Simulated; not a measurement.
Formation energies in the Co–Ta system, lowest calculated structure of each composition. The numbers are results of PBEsol (plane waves to 420 eV, PAW, scalar-relativistic), not measurements. Element references, the lowest calculated here: Co (P6₃/mmc, ferromagnetic), Ta (Im-3m).

```
phase  x(Ta)  space group  E_f (eV/atom)
-----  -----  -----------  -------------
Co     0.000      P6₃/mmc           0.00
TaCo3  0.250         R-3m          -0.28
TaCo   0.500        P-6m2           0.24
Ta     1.000        Im-3m           0.00
```

Problem. Construct the convex hull: which compounds lie on it, and how far above it are the others?

Solution. For TaCo a lower structure may exist, so the energies are upper bounds and are not judged. On the hull: TaCo3. TaCo 0.43 eV/atom above.

This is the hull of the energies calculated here, no anion corrections; phases that were not calculated are missing from it. Values are rounded to 0.01 eV/atom. Not shown to be the ambient phase of their composition (a lower form may be missing, and a cell relaxed within its start's symmetry can be a saddle point): TaCo (P-6m2), a hypothetical cell made by element substitution. Spin-orbit coupling is missing from these energies, which matters for elements this heavy. The compounds carry no spin polarisation. A magnetic state may lie lower.
